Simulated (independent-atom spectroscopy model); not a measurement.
X-ray reflectivity of Be / GaAs / CdTe / Hf / MgO

Calculated: specular X-ray reflectivity by Parratt recursion with Névot-Croce roughness and Henke factors; no beam divergence or background; θ is the grazing angle of incidence, not 2θ. Photon energy 17479.3 eV; layers from the top.

| layer | density (g/cm³) | thickness (nm) | roughness of its top (nm) |
| --- | --- | --- | --- |
| Be | 1.7 | 18.1 | 0.41 |
| GaAs | 4.81 | 6.8 | 0.14 |
| CdTe | 5.19 | 45.8 | 0.78 |
| Hf | 12.32 | 2.23 | 0.67 |
| MgO | 3.58 | substrate | 0.23 |

```
θ (°)  log₁₀ R
 0.06     0.00
 0.07     0.00
 0.08     0.00
 0.09    -0.01
  0.1    -0.03
 0.11    -0.08
 0.12    -0.12
 0.13    -0.13
 0.14    -0.40
 0.15    -0.61
 0.16    -0.74
 0.17    -1.36
 0.18    -1.16
 0.19    -1.14
  0.2    -1.84
 0.21    -1.25
 0.22    -1.22
 0.23    -2.40
 0.24    -1.24
 0.25    -1.46
 0.26    -2.18
 0.27    -1.49
 0.28    -1.68
 0.29    -2.02
  0.3    -1.92
 0.31    -1.71
 0.32    -1.92
 0.33    -2.37
 0.34    -1.77
 0.35    -1.93
 0.36    -2.57
 0.37    -1.99
 0.38    -2.05
 0.39    -2.42
  0.4    -2.36
 0.41    -2.24
 0.42    -2.24
 0.43    -2.67
 0.44    -2.48
 0.45    -2.22
 0.46    -2.66
 0.47    -2.81
 0.48    -2.39
 0.49    -2.62
  0.5    -2.96
 0.51    -2.78
 0.52    -2.68
 0.53    -2.77
 0.54    -3.26
 0.55    -2.88
```

The reflectivity stays below one half from 0.14° on. Away from its ends the grid shows 12 minima deeper than 0.02 in log₁₀ R, and log₁₀ R is -2.9 at 0.55°. Above the critical angle this step would barely resolve the fastest fringes.
